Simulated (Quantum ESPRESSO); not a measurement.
Field gradients of LuI3 from PBE PAW (JTH datasets; density from pw.x of a modified build of Quantum ESPRESSO, gradients reconstructed from it by a script). The input of pw.x:

```
&CONTROL
  calculation = 'scf'
  prefix = 'x'
  pseudo_dir = './pseudo'
  outdir = './out'
  tprnfor = .true.
/
&SYSTEM
  ibrav = 0
  nat = 8
  ntyp = 2
  ecutwfc = 45
  ecutrho = 180
  occupations = 'fixed'
  nbnd = 50
/
&ELECTRONS
  conv_thr = 1e-11
/
ATOMIC_SPECIES
Lu 174.967 Lu.GGA_PBE-JTH.UPF
I 126.904 I.GGA_PBE-JTH.UPF
CELL_PARAMETERS angstrom
   11.125320110318     0.000000000000     0.000000000000
   -5.562660055159     9.634809840769     0.000000000000
    0.000000000000     0.000000000000     3.915350000000
ATOMIC_POSITIONS crystal
Lu     0.333333000000     0.666667000000     0.750000000000
Lu     0.666666333333     0.333333666667     0.250000000000
I      0.215674166667     0.431349333333     0.250000000000
I      0.784325166667     0.568651333333     0.750000000000
I      0.784325166667     0.215674833333     0.750000000000
I      0.215674166667     0.784325833333     0.250000000000
I      0.568650666667     0.784325833333     0.250000000000
I      0.431348666667     0.215674833333     0.750000000000
K_POINTS automatic
3 3 6 0 0 0
```
Geometry: a computed entry of the Materials Project; it was not checked against measured cells. It is LuI3 in P6₃/mmc; whether this form has been observed was not checked. Stability against distortions was not tested. Forces on the atoms reach 0.21 eV/Å at this level. The layers lie 4.2 Å apart; this gap hangs on dispersion, and neither it nor the stacking was checked against the measured crystal. The run has no spin polarisation.

Vzz is the sum of three terms, each taken along its main axis: the smooth valence density, the ions (nucleus and frozen core) with the augmentation charges of all other spheres, and the all-electron minus smooth density in the atom's own sphere. The split hangs on the datasets.  Cores are frozen. Lu, I had no test against all-electron runs. Spin–orbit coupling is left out, a limit on Lu, I.

```tsv
site	smooth valence density	ions and other spheres	own sphere	Vzz (a.u.)
Lu (atoms 1, 2)	-0.171	0.173	?	?
I (atoms 3, 4, 5, 6, 7, 8)	0.070	-0.093	?	?
```

Q: Complete the blanks.

A: 
- Lu (atoms 1, 2), own sphere: -1.429
- Lu (atoms 1, 2), Vzz (a.u.): -1.426
- I (atoms 3, 4, 5, 6, 7, 8), own sphere: -2.240
- I (atoms 3, 4, 5, 6, 7, 8), Vzz (a.u.): -2.264
